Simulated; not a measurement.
Input:

Input:
```yaml
crystal:
  lattice:
    - [3.8355358739, 0.0, 0.0]
    - [0.0, 3.8355358739, 0.0]
    - [0.0, 0.0, 6.8592826104]
  atoms:
    - { symbol: S, position: [0.5, 0.0, 0.6465170658], spin: -0.05 }
    - { symbol: S, position: [0.0, 0.5, 0.3534829342], spin: -0.05 }
    - { symbol: F, position: [0.0, 0.0, 0.0], spin: 0.0 }
    - { symbol: F, position: [0.5, 0.5, 0.0], spin: 0.0 }
    - { symbol: Gd, position: [0.5, 0.0, 0.228684217], spin: 7.04 }
    - { symbol: Gd, position: [0.0, 0.5, 0.771315783], spin: 7.04 }
kpoints:
  mp_grid: { grid: [7, 7, 4] }
hamiltonian:
  xc: r2scan
  pseudopotentials: { kind: paw }
magnetization: { spin_polarized: true }
scf:
  occupations: { method: gaussian, width: 0.02 }
checkpoint: { read: static.run }
output: { bader: true, populations: true }
```

Output (shortened):

```
Gd: projections on atomic orbitals take those of the free atom [Kr 4d10] 4f7 5s2 5p6 5d1 6s2, of charge +0.00 (hamiltonian.pseudopotentials.projection_atoms) …
Pseudopotential: S, paw, valence charge 6
Pseudopotential: F, paw, valence charge 7
Pseudopotential: Gd, paw, valence charge 18
Functional definition: r2SCAN
Crystal: 6 atoms, lattice volume = 100.909 Å³
Basis set: ecut = 500 eV, 2529 PW (Γ), exchange–correlation on 120×120×216 points (64 copies of the dense FFT grid, shifted against one another)
Bands: 46, of which v1, the nominal top of the filled ones, is band 31 counted from 1 (30 counted from 0)
Symmetry: 16 space group operations
Space group: P4/nmm (ITA 129), of the structure as read, at distance tolerance 4.7e-5 Å
k-points: 30 of 196
Stability of the state it starts from, as read at its close in the collinear treatment (another_mixer)
Starting moments: Σ|m| = 14.18 μB on 4 of 6 sites; this step starts from the density that it was given
iter 1 solved again at ethr=3.89e-8 eV; its pass at ethr=3.10e-3 eV (dr2=2.41e-5 eV) is discarded
SCF iter   1: F=—  HF=-22137.665189 eV  |F-HF|=—  |Δ(HF+E_count)|=         —  Δρ=3.02e-7 (↑2.76e-7 ↓3.02e-7)  dr2=5.53e-10  dr2_τ=1.62e-11  dr2_m=5.38e-12  M=14.000 μB ∫|m|=14.233 μB  β_m=1.20  ethr=3.89e-8  ⟨swp⟩=4.0  Hψ=19327  notcnv=0
preconditioner: auto → Resta (q_TF=auto, 2.516 Å⁻¹)
spin=Collinear: Resta preconditioning applied to the charge; magnetization (m = ρ↑ − ρ↓) channel mixes plain (no charge-response kernel on spin).
SCF iter   2: F=-22137.665189 eV  HF=-22137.665189 eV  |F-HF|=5.09e-11  |Δ(HF+E_count)|=   6.81e-9  Δρ=1.65e-7 (↑1.63e-7 ↓1.65e-7)  dr2=9.11e-11  dr2_τ=1.61e-11  dr2_m=5.98e-12  M=14.000 μB ∫|m|=14.233 μB  ethr=1.00e-12  ⟨swp⟩=7.3  Hψ=10775  notcnv=0
SCF 1 converged in 2 iterations: F = -22137.665189 eV  dr2 = 9.11e-11
Stability not checked (another_mixer)
SCF converged after 2 iterations
Magnetization: 14.0000 μB (38.0000 up, 24.0000 down)
Absolute magnetization: 14.2335 μB (∫|ρ↑−ρ↓|, with the PAW one-centre terms)
Spin contamination: 0.0274 ħ² per cell (⟨S²⟩ above its minimum at these occupations)
Per-site moments (μB) at R_I (Å): [(-0.04224430757203163, 1.1731585949578185), (-0.042244307572034956, 1.1731585949578185), (-0.005067368774803761, 1.0219990452856818), (-0.005067368774803942, 1.0219990452856818), (6.921529766563132, 1.0219990452856818), …
Free energy (F): -22137.665189 eV
Harris-Foulkes:  -22137.665189 eV  (|F-HF|=5.09e-11)
Internal energy: -22137.665189 eV  (E = F + TS)
E sigma→0 (E₀):  -22137.665189 eV
Fermi energy:    11.579463 eV
--- Per-component energies (eV) ---
  E_band       = -61.278670
  E_kinetic    = 1437.429430
  E_local      = -5600.074575  (includes V_loc(G=0)·N_el)
  E_nonlocal   = 773.567562
  E_hartree    = 2302.393257
  E_xc         = -798.265309
  E_vxc        = -992.435976  (∫ρ·V_xc dr)
  E_paw        = -14562.079128  (= ΣΔE_a)
  E_vpaw       = -339.954046  (= ΣTr[D̂ρ^β])
  E_aug_tail   = 0.002123  (compensation charges beyond the density's cutoff)
  E_vtau       = 55.400717  (kinetic-family band-sum trace: ∫τ·v_τ [+ j·A + Jᵃ·Aᵃ] dr)
  E_ewald      = -5691.034883
  E_core_change = 0.396334  (= ΣΔE_core)
  E_smearing   =  0.000000  (= −TS)
  E_closure    = 0.000000  (closes the sum)
  Σ components = -22137.665189   (vs F -22137.665189, Δ=0.00e0)
  [band-id]    e_kinetic+e_local+e_nonlocal+2·e_hartree+e_vxc+e_vpaw+e_augmentation_tail+e_vtau = -61.278250   (vs E_band -61.278670, Δ=4.21e-4)
--- Band table (eV; the first three rows and the last of 60) ---
  k-point 0 ↑: bands = ["-35.1622", "-35.1500", "-15.0198", "-14.1001", "-11.8164", "-11.8164", "-11.8148", "-11.7659", "-11.7659", "-11.4208", "-1.6020", "-0.7757", "4.2977", "4.2977", "4.6261", "4.7141", "5.7720", "5.7720", "6.4032", "6.4032", "6.4567", …
  k-point 1 ↑: bands = ["-35.1614", "-35.1507", "-15.0184", "-14.1000", "-11.8538", "-11.8124", "-11.8124", "-11.7699", "-11.7699", "-11.3802", "-1.6583", "-0.7018", "4.2994", "4.2994", "4.5800", "4.7123", "5.7650", "5.7650", "6.4062", "6.4062", "6.4659", …
  k-point 2 ↑: bands = ["-35.1605", "-35.1516", "-15.0170", "-14.1001", "-11.8871", "-11.8074", "-11.8074", "-11.7750", "-11.7750", "-11.3453", "-1.7076", "-0.6343", "4.3010", "4.3010", "4.5313", "4.7106", "5.7580", "5.7580", "6.4112", "6.4112", "6.4561", …
  k-point 29 ↓: bands = ["-31.4746", "-31.4739", "-14.6090", "-14.5726", "-9.4921", "-9.4737", "-9.3308", "-9.3242", "-9.1084", "-9.0922", "-0.8198", "-0.7806", "4.0642", "4.1759", "5.1677", "5.1777", "6.1055", "6.1927", "7.5647", "7.5928", "9.4096", …
--- Löwdin populations: 6 sites ---
  site symbol       q [e]    m [muB]
     0      S      6.4096    -0.0466
     1      S      6.4096    -0.0466
     2      F      7.4554    -0.0010
     3      F      7.4554    -0.0010
     4     Gd     17.0686     7.0416
     5     Gd     17.0686     7.0416
  spilling = 0.002141 (of n_electrons = 62.000000)
--- Bader charges: 6 sites ---
  site symbol  charge [e]  shift [e]    m [muB]
     0      S     -1.2604     0.0000    -0.0232
     1      S     -1.2604     0.0000    -0.0232
     2      F     -0.8301     0.0001     0.0032
     3      F     -0.8301     0.0001     0.0032
     4     Gd      2.0905     0.0002     7.0199
     5     Gd      2.0905     0.0002     7.0199
  shift: an alarm, by how much a part of what the PAW files miss would move the charge. Where it is large, compare
  with a run on PAW files of another source; a small one proves nothing
  estimated error of the sums over rays = 3.9e-4 e
```

Cost: roughly 2.3 core-minutes on shared cores.

The workflow started from an entry of the Crystallography Open Database (COD). Its standing as an ambient phase is unchecked. The cell was relaxed with r²SCAN under the symmetry of its start; its stability against distortions is not shown here. The final state is ferromagnetic, chosen from 2 collinear starts compared on coarse meshes (ties went to the first, and starts can fall back to one state), not a proven ground state. Caveat: open 4f shells can settle in a state that is not the lowest. Other orbital occupations within this spin state were not tried. No Hubbard U is applied. Spin–orbit coupling is left out wherever it is not named.

Potentials: the later of the program's two PAW sets.

The program is a plane-wave DFT code.
